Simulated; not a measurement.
Simulated powder pattern, Fe Kα, λ = 1.93735 Å (kinematic, ideal powder, no thermal factors, no anomalous dispersion; the 30 strongest lines at most, above 1 %, up to 2θ = 90°):

```tsv
2θ (°)	d (Å)	I/Imax (%)
40.70	2.785	7.3
50.64	2.265	91
51.06	2.247	100
67.26	1.749	9.4
74.77	1.595	27
88.14	1.393	6.7
```

The pattern belongs to a structure relaxed with PBE+D3(BJ) in a plane-wave PAW code.

Q: Which compound is it?
(A) Mn, α-Mn
(B) Ti, P6/mmm (Ti on 1a, Ti on 2d)
(C) Te, P3_221 (Te on 3a)

A: B, Ti, P6/mmm (Ti on 1a, Ti on 2d)

Q: Give the lattice parameters.

A: a = 4.495 Å, c = 2.785 Å.

This is a known high-pressure phase of the composition, computed here at zero pressure and temperature. The PBE+D3(BJ) relaxation kept the symmetry of its start; whether a distortion lowers the energy is not shown. No spin polarisation was allowed. The pairwise dispersion correction was not fitted to metals. Axis ratios of metals converge slowly with the k-mesh, so a and c are less sure than the volume.

Potentials: the earlier of the program's two PAW sets.
